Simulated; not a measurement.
Input file for the program:

Input:
```yaml
crystal:
  lattice:
    - [1.4911557845, 0.8609191936, 5.6682544201]
    - [-1.4911557845, 0.8609191936, 5.6682544201]
    - [0.0, -1.7218383872, 5.6682544201]
  atoms:
    - { symbol: Cu, position: [0.0, 0.0, 0.0], spin: 0.04 }
    - { symbol: Cr, position: [0.5, 0.5, 0.5], spin: 2.86 }
    - { symbol: O, position: [0.1079944965, 0.1079944965, 0.1079944965], spin: 0.03 }
    - { symbol: O, position: [0.8920055035, 0.8920055035, 0.8920055035], spin: 0.03 }
kpoints:
  mp_grid: { grid: [11, 11, 11] }
hamiltonian:
  xc: r2scan
  pseudopotentials: { kind: paw }
magnetization: { spin_polarized: true }
scf:
  occupations: { method: gaussian, width: 0.02 }
checkpoint: { read: static.run }
output: { write_density: true, elf: true, volumetric_format: npy }
```

Output (shortened):

```
WARN checkpoint.read: basis.fft_grid_basis: the saved state records [[1, 0, -1], [0, 1, -1], [0, 0, 1]] …
Pseudopotential: Cu, paw, valence charge 19
Pseudopotential: Cr, paw, valence charge 14
Pseudopotential: O, paw, valence charge 6
Functional definition: r2SCAN
Crystal: 4 atoms, lattice volume = 43.660 Å³
Basis set: ecut = 500 eV, 1131 PW (Γ), FFT grids on a1−a3, a2−a3, a3, exchange–correlation on 96×96×180 points (64 copies of the dense FFT grid, shifted against one another)
Bands: 29, of which v1, the nominal top of the filled ones, is band 23 counted from 1 (22 counted from 0)
Symmetry: 12 space group operations
Space group: R-3m (ITA 166), of the structure as read, at distance tolerance 3.5e-5 Å
k-points: 146 of 1331
Stability of the state it starts from, as read at its close in the collinear treatment (another_mixer)
Starting moments: Σ|m| = 2.96 μB on 4 of 4 sites; this step starts from the density that it was given
iter 1 solved again at ethr=2.86e-8 eV; its pass at ethr=3.10e-3 eV (dr2=1.29e-5 eV) is discarded
SCF iter   1: F=—  HF=-11152.947228 eV  |F-HF|=—  |Δ(HF+E_count)|=         —  Δρ=2.54e-7 (↑1.76e-7 ↓2.54e-7)  dr2=2.53e-11  dr2_τ=1.39e-12  dr2_m=7.61e-12  M=3.000 μB ∫|m|=3.050 μB  β_m=1.20  ethr=2.86e-8  ⟨swp⟩=3.0  Hψ=53779  notcnv=0
preconditioner: auto → none
SCF iter   2: F=-11152.947228 eV  HF=-11152.947228 eV  |F-HF|=1.64e-11  |Δ(HF+E_count)|=   5.11e-9  Δρ=2.39e-7 (↑1.30e-7 ↓2.39e-7)  dr2=2.80e-11  dr2_τ=2.00e-12  dr2_m=6.55e-12  M=3.000 μB ∫|m|=3.050 μB  ethr=1.00e-12  ⟨swp⟩=3.9  Hψ=24801  notcnv=0
SCF 1 converged in 2 iterations: F = -11152.947228 eV  dr2 = 2.80e-11
Stability not checked (another_mixer)
SCF converged after 2 iterations
Magnetization: 3.0000 μB (24.0000 up, 21.0000 down)
Absolute magnetization: 3.0522 μB (∫|ρ↑−ρ↓|, with the PAW one-centre terms)
Spin contamination: 0.0172 ħ² per cell (⟨S²⟩ above its minimum at these occupations)
Per-site moments (μB) at R_I (Å): [(0.001059148824112675, 0.7575235991390913), (2.4501181943105217, 0.8208797074256252), (0.01135330113974301, 0.7575235991390913), (0.011353301139743295, 0.7575235991390926)]
Free energy (F): -11152.947228 eV
Harris-Foulkes:  -11152.947228 eV  (|F-HF|=1.64e-11)
Internal energy: -11152.947228 eV  (E = F + TS)
E sigma→0 (E₀):  -11152.947228 eV
Fermi energy:    12.341844 eV
--- Per-component energies (eV) ---
  E_band       = -722.601116
  E_kinetic    = 992.740629
  E_local      = -6920.241441  (includes V_loc(G=0)·N_el)
  E_nonlocal   = 577.297838
  E_hartree    = 2971.902922
  E_xc         = -365.641945
  E_vxc        = -531.257362  (∫ρ·V_xc dr)
  E_paw        = -3206.128532  (= ΣΔE_a)
  E_vpaw       = -819.203072  (= ΣTr[D̂ρ^β])
  E_aug_tail   = 0.002229  (compensation charges beyond the density's cutoff)
  E_vtau       = 34.254118  (kinetic-family band-sum trace: ∫τ·v_τ [+ j·A + Jᵃ·Aᵃ] dr)
  E_ewald      = -5202.241613
  E_core_change = -0.637317  (= ΣΔE_core)
  E_smearing   =  0.000000  (= −TS)
  E_closure    =  0.000000  (closes the sum)
  Σ components = -11152.947228   (vs F -11152.947228, Δ=0.00e0)
  [band-id]    e_kinetic+e_local+e_nonlocal+2·e_hartree+e_vxc+e_vpaw+e_augmentation_tail+e_vtau = -722.601215   (vs E_band -722.601116, Δ=-9.97e-5)
--- Band table (eV; the first three rows and the last of 292) ---
  k-point 0 ↑: bands = ["-104.0924", "-64.3802", "-60.0818", "-59.8571", "-59.8571", "-34.5915", "-34.5100", "-34.5100", "-9.8057", "-8.3140", "3.1124", "5.5814", "5.5814", "7.4238", "7.7533", "8.5958", "8.5958", "9.4429", "9.4429", "9.5918", "9.5918", …
  k-point 1 ↑: bands = ["-104.0924", "-64.3787", "-60.0817", "-59.8580", "-59.8573", "-34.5888", "-34.5244", "-34.5132", "-9.7254", "-8.3245", "3.2326", "5.3668", "5.6460", "7.5477", "7.6444", "8.3330", "8.3980", "9.4739", "9.5189", "9.6139", "9.6206", …
  k-point 2 ↑: bands = ["-104.0922", "-64.3747", "-60.0815", "-59.8605", "-59.8580", "-34.5820", "-34.5627", "-34.5216", "-9.5037", "-8.3544", "3.5660", "4.9917", "5.8196", "6.7937", "7.8362", "7.8566", "8.5105", "9.4539", "9.6229", "9.6683", "9.7078", …
  k-point 145 ↓: bands = ["-104.0966", "-60.7130", "-60.0838", "-59.8622", "-59.8616", "-30.8423", "-30.8280", "-30.8013", "-9.5097", "-8.4511", "4.8450", "5.3257", "6.2638", "6.6618", "7.6872", "7.8907", "8.0468", "9.4931", "9.5654", "10.4143", "10.4711", …
```

Cost: about 19 core-seconds (a rough figure) on shared cores.

The cell was relaxed with r²SCAN under the symmetry of its start. Magnetic state: ferromagnetic, chosen from 4 collinear starts compared on coarse meshes (ties went to the first, and starts can fall back to one state), not a proven ground state. Other orbital occupations within this spin state were not tried. No Hubbard U is applied.

Potentials: the later of the program's two PAW sets.

The program is a plane-wave DFT code.
